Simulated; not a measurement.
A crystal relaxed with r2SCAN in a plane-wave code has space group Pm-3m (No. 221) and a = 4.177 Å.

```json
{"atom": "Xx", "site": "1b", "x": "0.5000", "y": "0.5000", "z": "0.5000"}
{"atom": "Hf", "site": "1a", "x": "0.0000", "y": "0.0000", "z": "0.0000"}
{"atom": "O", "site": "3d", "x": "0.0000", "y": "0.5000", "z": "0.0000"}
```

r2SCAN gives an indirect gap of 4.19 eV, from R to Γ; the least direct gap is 4.32 eV at Γ. The HSE06 gap is indirect, 5.18 eV (R to Γ), below the direct gap of 5.34 eV at Γ. Meshes: r2SCAN 6×6×6, HSE06 4×4×4.

Task: Which element is Xx?
A. Be
B. Mg
C. Ba
D. Sr

Result: C. Xx is Ba: BaHfO3 (Pm-3m) from a database of computed structures. Ba has 12 O at 2.95 Å; Hf has 6 O at 2.09 Å; O has 2 Hf at 2.09 Å and 4 Ba at 2.95 Å.

The values are computed, spin-unpolarised, and not measurements.

No spin-orbit coupling is included; it can move band edges with weight on the heavy atoms by tenths of an eV.

The meshes of the hybrids are coarse, so their gaps aren't converged to the digits shown.

Time and hardware: 7 timed runs behind this (inputs of 5 atoms) needed 2 to 67 s of wall time each (median 29 s), on 2 threads of AMD EPYC 7R13 (Zen 3), plus one NVIDIA H100 GPU for 2 of the runs. The hosts were shared, so the times are rough. The program was a development build.
